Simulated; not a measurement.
Relaxed PbI₂ (CdI2 type):

```yaml
crystal:
  lattice:
    - [4.43966, 0.00000, 0.00000]
    - [-2.21983, 3.84486, 0.00000]
    - [0.00000, 0.00000, 6.74199]
  atoms:
    - { symbol: Pb, position: [0.00000, 0.00000, 0.00000] }
    - { symbol: I, position: [0.33333, 0.66667, 0.28024] }
    - { symbol: I, position: [0.66667, 0.33333, 0.71976] }
```

Scan: atom 3 (I, nearest neighbour Pb at 3.184 Å; its periodic images, 4.4 Å or more away, move with it) is displaced along Cartesian z, direction (0.000, 0.000, 1.000) in Cartesian axes, by s. The other atoms stay.

Level of theory: PBEsol-D3(BJ) (plane waves to 420 eV, PAW, scalar-relativistic). k mesh 7×7×4 (Γ-centred), Fermi-Dirac smearing 0.05 eV. F∥ is the force on the atom along that direction. PbI2 was relaxed with its symmetry unable to fall. Spin-orbit coupling is left out, though I and Pb are heavy. The PAW data are the program's earlier set.

```tsv
s (Å)	F∥ (eV/Å)
-0.320	1.072
-0.256	0.889
-0.192	0.690
-0.128	0.475
-0.064	0.245
0.000	0.001
0.064	-0.255
0.128	-0.521
0.192	-0.796
0.256	-1.077
0.320	-1.361
```

**Question.** What is the force constant k = d²E/ds² of this move at s = 0?

**Answer.** 3.91 eV/Å². The forces along the line at the two nearest points give (0.245 − (-0.255)) / (2·0.064) = 3.91 eV/Å²; the next pair corrects for the finite step.

(For displaced atoms, the force is minus the slope of the energy, and its curvature is a force constant, which sets phonon frequencies.)
